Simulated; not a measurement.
Relaxed candidate structures of NbSi2:

A. P6₄22 (No. 181), hP9; a = b = 4.768 Å, c = 6.576 Å, α = β = 90.00°, γ = 120.00°; Nb 3c (0.500, 0.000, 0.000); Si 6i (0.160, 0.319, 0.000)

B. I4/mmm (No. 139), tI6; a = b = 3.2548 Å, c = 8.2017 Å, α = β = γ = 90.00°; Nb 2a (0.000, 0.000, 0.000); Si 4e (0.000, 0.000, 0.331)

**Question.** Put the candidates in order of energy per atom, lowest first, for PBEsol (plane waves to 420 eV, PAW, scalar-relativistic).

**Answer.** A (reference, the lowest among the structures calculated here), B (+0.10 eV/atom)

Each run could gain symmetry but not lose that of its start, so entries can be saddle points. Known forms of NbSi2 include space group No. 180. That form is the mirror image of A (P6₂22 and P6₄22 are an enantiomorphic pair) and has the same energy. From databases, or of a type measured for this composition: P6₄22, hP9; the others are generated cells (placed on structure types, drawn at random, substituted or restacked) that were not matched to a known phase here. Energies are at zero temperature and pressure, without zero-point motion. Each cell has its own k-point mesh; energy differences are given only to the digits this allows. No spin polarisation in the result.
